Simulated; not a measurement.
Starting cell, TaN (rock salt):

```
TaN
1.0
    0.00000     4.41704     4.41704
    2.20852     2.20852     4.41704
    2.20852     2.20852     0.00000
N Ta
2 2
Direct
  0.00000   0.00000   0.00000
  0.50000   0.00000   0.00000
  0.00000   0.50000   0.50000
  0.50000   0.50000   0.50000
```

A phonon eigenvector at X = (0.5, 0.5, 0.0) is frozen into this cell: atom i moves by Q times the vector below, so Q is the largest atomic displacement, in Å. The cell is held. It is one choice among 2 degenerate patterns. (q is in reciprocal vectors of the primitive cell; the cell shown is doubled to hold the pattern.)

```
atom      x       y      z
----  -----  ------  -----
N1    0.000   1.000  0.000
N2    0.000  -1.000  0.000
Ta3   0.000  -0.881  0.000
Ta4   0.000   0.881  0.000
```

Computed with PBE (plane waves to 420 eV, PAW, scalar-relativistic). k mesh 18×18×18 (Γ-centred), Fermi-Dirac smearing 0.05 eV. The energy includes the smearing's −TS. Compression counts positive. With partly filled bands, energies and forces of such displacements shift with the k mesh and the smearing. Spin-orbit coupling is left out, though Ta is heavy. TaN is run without spin polarisation. TaN was relaxed with its symmetry unable to fall. This is a high-temperature form of TaN. The zero of ΔE is the undisplaced structure.

| Q (Å) | ΔE (meV/cell) | −dE/dQ from forces (eV/Å) | P (GPa) |
|---|---|---|---|
| -0.275 | 221 | 4.584 | 1.7 |
| -0.229 | 55 | 2.713 | 0.9 |
| -0.183 | -32 | 1.121 | 0.3 |
| -0.138 | -55 | -0.020 | 0.1 |
| -0.092 | -37 | -0.658 | 0.0 |
| -0.046 | -9 | -0.424 | 0.0 |
| 0.000 | 0 | 0.000 | 0.0 |
| 0.046 | -9 | 0.424 | 0.0 |
| 0.092 | -37 | 0.658 | 0.0 |
| 0.138 | -55 | 0.020 | 0.1 |
| 0.183 | -32 | -1.121 | 0.3 |
| 0.229 | 55 | -2.713 | 0.9 |
| 0.275 | 221 | -4.584 | 1.7 |

Derived quantities:

- Energy at Q = 0.275 Å = 221 meV/cell
- Space group of the distorted cell = Cmcm (No. 63), lowered from Fm-3m
- Symmetry of the curve = even: the same for both signs
- Shape of the curve = a double well: the undisplaced structure is a maximum between two minima
- Position of the deepest minimum (fit) = 0.140 Å from zero
- Depth of the well (fit) = 57 meV/cell, cell held fixed

The 13 points together took roughly 12 core-minutes.

(A displaced cell: forces are minus the slopes of the energy, force constants its curvatures, and phonons follow from these.)
